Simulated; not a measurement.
**Bi structure problem**

Bi is modelled in the cubic space group Fd-3m, origin choice 1 (No. 227), the diamond structure, Pearson symbol cF8. Lattice parameters: a = b = c = 7.234 Å, α = β = γ = 90.00°. Bi on 8a sees 4 Bi at 3.132 Å (tetrahedral). (Neighbours: up to the widest gap in distance over summed covalent radii, below 1.35, at either atom.)

Compute the powder pattern for neutron radiation (λ = 1.5401 Å).

Simulated powder pattern, neutron, λ = 1.5401 Å (kinematic, ideal powder, no thermal factors, coherent scattering alone; the 30 strongest lines at most, above 1 %, up to 2θ = 90°):

| 2θ (°) | I/Imax (%) | hkl |
|---|---|---|
| 21.25 | 86 | (111) |
| 35.05 | 100 | (220) |
| 41.35 | 74 | (311) |
| 50.40 | 26 | (400) |
| 55.29 | 45 | (331) |
| 62.87 | 75 | (422) |
| 67.17 | 45 | (511)+(333) |
| 74.05 | 30 | (440) |
| 78.07 | 56 | (531) |
| 84.64 | 52 | (620) |
| 88.54 | 25 | (533) |

Cell and atoms are relaxed ones (r2SCAN, not spin-polarised, no dispersion term). These elements were put into this structure type; it need not be a real phase. Analysis: spglib and pymatgen, 0.01 Å.
